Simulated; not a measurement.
Energy landscape near a YZn5 structure

These are results of DFT PBE, scalar-relativistic, plane waves, PAW, not measurements.

Plane waves to 420 eV, a k mesh through Γ of 8×8×8 on the computed 6-atom cell and Gaussian smearing (0.10 eV); no spin polarisation.

Reference cell:

```yaml
crystal:
  lattice:
    - [5.18500, 0.00000, 0.00000]
    - [-2.59250, 4.49034, 0.00000]
    - [0.00000, 0.00000, 4.38200]
  atoms:
    - { symbol: Y, position: [0.00000, 0.00000, 0.00000] }
    - { symbol: Zn, position: [0.50000, 0.00000, 0.50000] }
    - { symbol: Zn, position: [0.50000, 0.50000, 0.50000] }
    - { symbol: Zn, position: [0.00000, 0.50000, 0.50000] }
    - { symbol: Zn, position: [0.33333, 0.66667, 0.00000] }
    - { symbol: Zn, position: [0.66667, 0.33333, 0.00000] }
```

Each variant moves atoms of this cell by the vectors given, if any (Å), and then applies a symmetric strain (tensor components, Cartesian axes). The reference cell isn't relaxed at this level. Energies are per atom at zero smearing, counted from the lowest variant. Pressure is positive in compression.

1. strain (xx yy zz yz xz xy, %) 4.81 -2.88 1.43 3.33 -2.26 2.05; moves: Zn5 (-0.181, -0.014, 0.186); Zn6 (0.181, 0.014, -0.186)
2. strain (xx yy zz yz xz xy, %) 0.67 1.53 2.41 1.00 -1.00 0.39; moves: Y1 (0.036, -0.042, 0.017); Zn2 (0.057, 0.032, 0.035); Zn3 (-0.009, -0.029, 0.018); Zn4 (0.031, 0.021, 0.007); Zn5 (-0.045, 0.013, -0.037); Zn6 (-0.071, 0.005, -0.040)
3. strain (xx yy zz yz xz xy, %) -3.27 -3.65 -2.82 -0.17 0.50 -0.12; moves: Y1 (0.022, 0.000, -0.010); Zn2 (-0.007, -0.016, 0.028); Zn3 (0.017, -0.009, 0.009); Zn4 (-0.003, -0.011, -0.025); Zn5 (0.007, 0.000, -0.002); Zn6 (-0.036, 0.035, 0.000)
4. strain (xx yy zz yz xz xy, %) -0.77 1.54 1.11 0.00 0.00 2.00; moves: Zn2 (0.000, 0.000, 0.280); Zn4 (0.000, 0.000, -0.280); Zn5 (-0.286, 0.165, 0.000); Zn6 (0.286, -0.165, 0.000)

| variant | ΔE (meV/atom) | P (GPa) | largest force (eV/Å) | gap on mesh (eV) | space group |
| --- | --- | --- | --- | --- | --- |
| 1 | ? | ? | ? | ? | ? |
| 2 | 0.0 | -2.17 | 0.56 | 0 | P1 |
| 3 | 37.5 | 11.05 | 0.40 | 0 | P1 |
| 4 | 169.6 | 4.35 | 2.25 | 0 | C222 |

**Question.** Give the withheld rows.

**Answer.**
```tsv
variant	ΔE (meV/atom)	P (GPa)	largest force (eV/Å)	gap on mesh (eV)	space group
1	71.0	0.93	1.25	0	P-1
```

Timing: 4 timed runs behind this (PBE single point; inputs of 6 atoms) took 61 s to 1.8 min of wall time each, on one thread (processor not recorded). The program was a development build.
